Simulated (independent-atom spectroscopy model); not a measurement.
Simulated: angle-resolved photoelectron peak ratio of a uniform film on a substrate, with effective attenuation lengths from TPP-2M inelastic mean free paths (nominal band gaps) corrected for elastic scattering by the single-scattering albedo, Dirac-Hartree-Slater cross sections, magic-angle geometry in the dipole approximation. Angles are from the surface normal. Film AlAs (3.49 g/cm³) on Si (2.33 g/cm³), photon energy 1486.7 eV, peaks As 3p3/2 (film) and Si 2s (substrate).

Attenuation lengths: 2.64 nm for the film peak in the film, 2.62 nm for the substrate peak in the film and 2.75 nm in the substrate.

Question: The model is R = R∞·[1 − exp(−d/(L_f cos θ))]/exp(−d/(L_s cos θ)), with L_f and L_s the lengths of the film and substrate peaks in the film, and R∞ = 1.111 the ratio of the two bulk signals. How thick is the film?

```
emission angle (°)  film/substrate ratio
                 0                 0.153
                10                 0.156
                20                 0.164
                30                 0.178
                40                 0.204
                45                 0.222
                50                 0.247
                55                 0.280
```

Answer: d = 0.34 nm. At normal emission 1 − exp(−d/L_f) = 0.121 and exp(−d/L_s) = 0.878, which gives R ≈ 0.153.
